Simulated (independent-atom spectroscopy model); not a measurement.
Simulated: angle-resolved photoelectron peak ratio of a uniform film on a substrate, with effective attenuation lengths from TPP-2M inelastic mean free paths (nominal band gaps) corrected for elastic scattering by the single-scattering albedo, Dirac-Hartree-Slater cross sections, magic-angle geometry in the dipole approximation. Angles are from the surface normal. Film WO₃ (6.68 g/cm³) on Si (2.33 g/cm³), photon energy 1486.7 eV, peaks W 4d5/2 (film) and Si 2s (substrate).

Attenuation lengths: 1.82 nm for the film peak in the film, 1.93 nm for the substrate peak in the film and 2.75 nm in the substrate.

Question: The model is R = R∞·[1 − exp(−d/(L_f cos θ))]/exp(−d/(L_s cos θ)), with L_f and L_s the lengths of the film and substrate peaks in the film, and R∞ = 2.322 the ratio of the two bulk signals. How thick is the film?

```csv
emission angle (°),film/substrate ratio
0,3.39
10,3.47
20,3.72
30,4.23
40,5.15
45,5.90
50,6.98
55,8.64
```

Answer: d = 1.7 nm. At normal emission 1 − exp(−d/L_f) = 0.607 and exp(−d/L_s) = 0.415, which gives R ≈ 3.39.
